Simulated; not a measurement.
A starting guess for IrW:

```yaml
crystal:
  lattice:
    - [3.05456, 0.00000, 0.00000]
    - [0.00000, 3.05456, 0.00000]
    - [0.00000, 0.00000, 3.05456]
  atoms:
    - { symbol: Ir, position: [0.00000, 0.00000, 0.00000] }
    - { symbol: W, position: [0.50000, 0.50000, 0.50000] }
```

### Question
What pressure does the unnamed program at the PBE level (PAW) find here?

### Answer
35.7 GPa.

### Question
Cell and atoms are relaxed under the start's symmetry. What changes?

### Answer
The volume grows by 10.0 % and the energy changes by -145 meV/atom; space group Pm-3m. Structure at the end of this first relaxation, on an 11×11×11 k-mesh:
```yaml
crystal:
  lattice:
    - [3.15289, 0.00000, 0.00000]
    - [0.00000, 3.15289, 0.00000]
    - [0.00000, 0.00000, 3.15289]
  atoms:
    - { symbol: Ir, position: [0.00000, 0.00000, 0.00000] }
    - { symbol: W, position: [0.50000, 0.50000, 0.50000] }
```

The start of the workflow was typed in or built on a structure type; neither database checked (COD, Materials Project) lists it. COD files the formula under space group No. 51. Its standing as an ambient phase is unchecked. The PBE relaxation kept the symmetry of its start; whether a distortion lowers the energy is not shown. The run is not spin-polarised. Its formation energy is positive at this level, so the cell may be metastable or incomplete. Scalar-relativistic: spin–orbit coupling is off unless named, which matters more the heavier the elements.

Potentials: the later of the program's two PAW sets.
